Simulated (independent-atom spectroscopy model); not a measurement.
X-ray reflectivity of InSb / GaN

Calculated: specular X-ray reflectivity by Parratt recursion with Névot-Croce roughness and Henke factors; no beam divergence or background; θ is the grazing angle of incidence, not 2θ. Photon energy 17479.3 eV; layers from the top.

| layer | density (g/cm³) | thickness (nm) | roughness of its top (nm) |
| --- | --- | --- | --- |
| InSb | 5.51 | 24.7 | 0.51 |
| GaN | 6.15 | substrate | 0.55 |

(θ (°), log₁₀ R): (0.070, -0.01), (0.090, -0.02), (0.110, -0.03), (0.130, -0.05), (0.150, -0.45), (0.170, -0.77), (0.190, -1.76), (0.210, -1.50), (0.230, -1.75), (0.250, -2.32), (0.270, -2.19), (0.290, -2.21), (0.310, -2.62), (0.330, -2.84), (0.350, -2.66), (0.370, -2.79), (0.390, -3.20), (0.410, -3.24), (0.430, -3.09), (0.450, -3.25), (0.470, -3.64), (0.490, -3.61), (0.510, -3.48), (0.530, -3.65), (0.550, -4.02), (0.570, -3.96), (0.590, -3.84), (0.610, -4.01), (0.630, -4.36), (0.650, -4.30), (0.670, -4.18), (0.690, -4.34), (0.710, -4.68), (0.730, -4.63), (0.750, -4.51), (0.770, -4.66), (0.790, -4.99), (0.810, -4.96), (0.830, -4.83), (0.850, -4.97)

The reflectivity stays below one half from 0.15° on. Away from its ends the grid shows 9 minima deeper than 0.02 in log₁₀ R, and log₁₀ R is -5.0 at 0.85°.
